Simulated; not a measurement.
A run. Input:

Input:
```yaml
crystal:
  lattice:
    - [2.0077249936, -5.2920116731, 0.0]
    - [2.0077249936, 5.2920116731, 0.0]
    - [0.0, 0.0, 14.1160496327]
  atoms:
    - { symbol: Y, position: [0.0422822924, 0.9577177076, 0.75] }
    - { symbol: Y, position: [0.9577177076, 0.0422822924, 0.25] }
    - { symbol: Y, position: [0.6717373763, 0.3282626237, 0.0970962991] }
    - { symbol: Y, position: [0.3282626237, 0.6717373763, 0.9029037009] }
    - { symbol: Y, position: [0.3282626237, 0.6717373763, 0.5970962991] }
    - { symbol: Y, position: [0.6717373763, 0.3282626237, 0.4029037009] }
    - { symbol: Ge, position: [0.7702499031, 0.2297500969, 0.75] }
    - { symbol: Ge, position: [0.2297500969, 0.7702499031, 0.25] }
    - { symbol: Ge, position: [0.0, 0.0, 0.0] }
    - { symbol: Ge, position: [0.0, 0.0, 0.5] }
    - { symbol: Ge, position: [0.6172469291, 0.3827530709, 0.8917232422] }
    - { symbol: Ge, position: [0.3827530709, 0.6172469291, 0.1082767578] }
    - { symbol: Ge, position: [0.3827530709, 0.6172469291, 0.3917232422] }
    - { symbol: Ge, position: [0.6172469291, 0.3827530709, 0.6082767578] }
kpoints:
  mp_grid: { grid: [11, 11, 3] }
  band_path:
    path:
      - [[0.0, 0.0, 0.0], [-0.5, 0.5, 0.0], [-0.2859837874, 0.7140162126, 0.0]]  # Γ-Y-C_0
      - [[0.2859837874, 0.2859837874, 0.0], [0.0, 0.0, 0.0], [0.0, 0.0, 0.5], [0.2859837874, 0.2859837874, 0.5]]  # Σ_0-Γ-Z-A_0
      - [[-0.2859837874, 0.7140162126, 0.5], [-0.5, 0.5, 0.5], [-0.5, 0.5, 0.0]]  # E_0-T-Y
      - [[0.0, 0.0, 0.0], [0.0, 0.5, 0.0], [0.0, 0.5, 0.5], [0.0, 0.0, 0.5], [-0.5, 0.5, 0.5]]  # Γ-S-R-Z-T
    npoints: 5
basis: { xc_grid: 2 }
hamiltonian:
  xc: pbesol
  pseudopotentials: { kind: paw }
scf:
  n_extra_bands: 28
  convergence: { dr2_threshold: 0.0000000001 }
  occupations: { method: gaussian, width: 0.05 }
checkpoint: { write: metal.run }
output:
  forces: true
  stress: true
  eigenvalues: true
  cutoff_correction: 700 eV
  dos:
    e_range: [-15.0, 12.0]
    de: 0.05
    nscf_kmesh: { grid: [17, 17, 5] }
    projected: { site_lists: { cell: [Ge, Y] } }
```

Output (shortened):

```
Pseudopotential: Y, paw, valence charge 11
Pseudopotential: Ge, paw, valence charge 14
Functional definition: PBEsol
Crystal: 14 atoms, lattice volume = 299.963 Å³
Basis set: ecut = 420 eV, 5905 PW (Γ), exchange–correlation on 80×80×192 points (8 copies of the dense FFT grid, shifted against one another)
Bands: 117, of which v1, the nominal top of the filled ones, is band 89 counted from 1 (88 counted from 0)
Symmetry: 8 space group operations
Space group: Cmcm (ITA 63), of the structure as read, at distance tolerance 6.7e-5 Å
k-points: 72 of 363
SCF iter   1: F=—  HF=-56810.813502 eV  |F-HF|=—  |Δ(HF+E_count)|=         —  Δρ=3.18e-3  dr2=3.43e-2  ethr=1.77e-3  ⟨swp⟩=6.0  Hψ=31979  notcnv=0  defer=247
preconditioner: auto → Kerker (q_TF=auto, 2.501 Å⁻¹)
SCF iter   2: F=—  HF=-56810.802651 eV  |F-HF|=—  |Δ(HF+E_count)|=   1.09e-2  Δρ=1.72e-3  dr2=1.22e-2  ethr=1.93e-5  ⟨swp⟩=2.6  Hψ=16329  notcnv=0  defer=809
SCF iter   3: F=—  HF=-56810.800760 eV  |F-HF|=—  |Δ(HF+E_count)|=   1.89e-3  Δρ=4.05e-4  dr2=6.64e-4  ethr=6.85e-6  ⟨swp⟩=2.0  Hψ=8652  notcnv=0  defer=809
SCF iter   4: F=—  HF=-56810.800456 eV  |F-HF|=—  |Δ(HF+E_count)|=   3.05e-4  Δρ=1.64e-4  dr2=1.56e-4  ethr=3.73e-7  ⟨swp⟩=2.0  Hψ=12825  notcnv=0  defer=809
SCF iter   5: F=—  HF=-56810.800420 eV  |F-HF|=—  |Δ(HF+E_count)|=   3.56e-5  Δρ=4.55e-5  dr2=1.97e-5  ethr=8.79e-8  ⟨swp⟩=3.0  Hψ=13029  notcnv=0  defer=809
SCF iter   6: F=—  HF=-56810.800435 eV  |F-HF|=—  |Δ(HF+E_count)|=   1.51e-5  Δρ=1.24e-5  dr2=1.25e-6  ethr=1.11e-8  ⟨swp⟩=2.2  Hψ=9526  notcnv=0  defer=809
SCF iter   7: F=—  HF=-56810.800742 eV  |F-HF|=—  |Δ(HF+E_count)|=   3.07e-4  Δρ=4.66e-6  dr2=8.40e-8  ethr=7.05e-10  ⟨swp⟩=2.0  Hψ=12827  notcnv=0  defer=809
SCF iter   8: F=—  HF=-56810.800742 eV  |F-HF|=—  |Δ(HF+E_count)|=   3.24e-8  Δρ=2.23e-6  dr2=1.84e-8  ethr=4.72e-11  ⟨swp⟩=2.0  Hψ=12830  notcnv=0  defer=809
SCF iter  11: F=-56810.800742 eV  HF=-56810.800742 eV  |F-HF|=4.37e-11  |Δ(HF+E_count)|=  1.02e-10  Δρ=6.59e-8  dr2=1.52e-11  ethr=1.00e-12  ⟨swp⟩=9.2  Hψ=34506  notcnv=0
SCF 1 converged in 11 iterations: F = -56810.800742 eV  dr2 = 1.52e-11
NSCF: frozen V_eff on 59 k-points
NSCF: frozen V_eff on 243 k-points
SCF converged after 11 iterations
Free energy (F): -56810.800742 eV
Harris-Foulkes:  -56810.800742 eV  (|F-HF|=4.37e-11)
Internal energy: -56810.796326 eV  (E = F + TS)
E sigma→0 (E₀):  -56810.798534 eV
Entropy (-TS):   -0.004415 eV (-0.315 meV/atom)
Estimated correction to a cutoff of 700 eV: -0.011769 eV
Fermi energy:    11.570582 eV
--- Per-component energies (eV) ---
  E_band       = -1361.813025
  E_kinetic    = 2739.133028
  E_local      = -21638.986099  (includes V_loc(G=0)·N_el)
  E_nonlocal   = 3662.305386
  E_hartree    = 9211.575143
  E_xc         = -1643.835578
  E_vxc        = -1724.983195  (∫ρ·V_xc dr)
  E_paw        = -32467.036906  (= ΣΔE_a)
  E_vpaw       = -2822.434611  (= ΣTr[D̂ρ^β])
  E_aug_tail   = 0.002294  (compensation charges beyond the density's cutoff)
  E_ewald      = -16682.189721
  E_core_change = 8.236126  (= ΣΔE_core)
  E_smearing   = -0.004415  (= −TS)
  E_closure    = 0.000000  (closes the sum)
  Σ components = -56810.800742   (vs F -56810.800742, Δ=0.00e0)
  [band-id]    e_kinetic+e_local+e_nonlocal+2·e_hartree+e_vxc+e_vpaw+e_augmentation_tail = -1361.812910   (vs E_band -1361.813025, Δ=1.15e-4)
--- Forces (eV/Å), atoms counted from 1 ---
  atom   1  Y      0.00000000    -0.00117405     0.00000000
  atom   2  Y      0.00000000     0.00117405     0.00000000
  atom   3  Y      0.00000000     0.00043780    -0.00107521
  atom   4  Y      0.00000000    -0.00043780     0.00107521
  atom   5  Y      0.00000000    -0.00043780    -0.00107521
  atom   6  Y      0.00000000     0.00043780     0.00107521
  atom   7  Ge     0.00000000     0.00161673     0.00000000
  atom   8  Ge     0.00000000    -0.00161673     0.00000000
  atom   9  Ge     0.00000000     0.00000000     0.00000000
  atom  10  Ge     0.00000000     0.00000000     0.00000000
  atom  11  Ge     0.00000000    -0.00082891    -0.00005599
  atom  12  Ge     0.00000000     0.00082891     0.00005599
  atom  13  Ge     0.00000000     0.00082891    -0.00005599
  atom  14  Ge     0.00000000    -0.00082891     0.00005599
  max |Σ_I F_I| component: 1.08e-18 eV/Å
--- Stress (GPa, compression-positive) ---
       -0.001576       0.000000       0.000000
        0.000000       0.001475       0.000000
        0.000000       0.000000      -0.005343
  P = ⅓ Tr σ = -0.0018 GPa (-0.018 kbar)
--- Band table (eV; the first three rows and the last of 72) ---
  k-point 0: bands = ["-30.5609", "-30.5551", "-30.5494", "-30.5425", "-30.5009", "-30.4998", "-12.6877", "-12.6877", "-12.6797", "-12.6790", "-12.5858", "-12.5855", "-12.5669", "-12.5667", "-12.5370", "-12.5358", "-12.4684", "-12.4656", "-12.4214", …
  k-point 1: bands = ["-30.5599", "-30.5573", "-30.5470", "-30.5438", "-30.5006", "-30.5001", "-12.6877", "-12.6877", "-12.6795", "-12.6792", "-12.5857", "-12.5856", "-12.5668", "-12.5667", "-12.5367", "-12.5361", "-12.4677", "-12.4663", "-12.4212", …
  k-point 2: bands = ["-30.5599", "-30.5544", "-30.5488", "-30.5424", "-30.5007", "-30.4997", "-12.6868", "-12.6868", "-12.6787", "-12.6780", "-12.5857", "-12.5855", "-12.5671", "-12.5669", "-12.5373", "-12.5361", "-12.4683", "-12.4659", "-12.4219", …
  k-point 71: bands = ["-30.5556", "-30.5548", "-30.5444", "-30.5435", "-30.5048", "-30.5047", "-12.6878", "-12.6878", "-12.6775", "-12.6773", "-12.5849", "-12.5848", "-12.5651", "-12.5651", "-12.5361", "-12.5359", "-12.4665", "-12.4649", "-12.4277", …
```

Cost: very roughly 12 core-minutes on shared cores.

The workflow started from a Materials Project entry (that database holds measured and hypothetical structures alike); the Crystallography Open Database copy checked does not list it. Whether it is the stable phase at ambient conditions was not checked. Symmetry was held in the PBEsol relaxation; whether a distortion lowers the energy is not shown. No spin polarisation was allowed. Scalar-relativistic: spin–orbit coupling is off unless named, which matters more the heavier the elements.

Potentials: the later of the program's two PAW sets.

The program is a plane-wave DFT code.
